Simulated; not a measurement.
A starting guess for Tb:

```
CELL_PARAMETERS angstrom
      3.60000     0.00000     0.00000
     -1.80000     3.11769     0.00000
      0.00000     0.00000     5.69160
ATOMIC_POSITIONS crystal
  Tb 0.33333 0.66667 0.75000
  Tb 0.66667 0.33333 0.25000
```
Starting moments (μB, in the order of the atoms Tb Tb): 6.0 6.0.

Question: What pressure does the unnamed program at the PBEsol level (PAW) find here?

Answer: -2.7 GPa.

Question: Cell and atoms are relaxed under the start's symmetry. What changes?

Answer: The volume shrinks by 9.7 % and the energy changes by -29 meV/atom; space group P6_3/mmc. Structure at the end of this first relaxation, on an 11×11×6 k-mesh:
```
CELL_PARAMETERS angstrom
      3.46514     0.00000     0.00000
     -1.73257     3.00090     0.00000
      0.00000     0.00000     5.54814
ATOMIC_POSITIONS crystal
  Tb 0.33333 0.66667 0.75000
  Tb 0.66667 0.33333 0.25000
```

The PBEsol relaxation kept the symmetry of its start. The results shown are for ferromagnetic order, which lasted to the end of the relaxation (5.9 μB per atom); the last run of the workflow, not shown here, is antiferromagnetic, chosen from 3 collinear starts compared on coarse meshes (ties went to the first, and starts can fall back to one state), not a proven ground state. Textbook magnetic order: helical, then ferromagnetic on cooling. Caveat: open 4f shells can settle in a state that is not the lowest. No Hubbard U is applied. Scalar-relativistic: spin–orbit coupling is off unless named, which matters more the heavier the elements.

Potentials: the later of the program's two PAW sets.
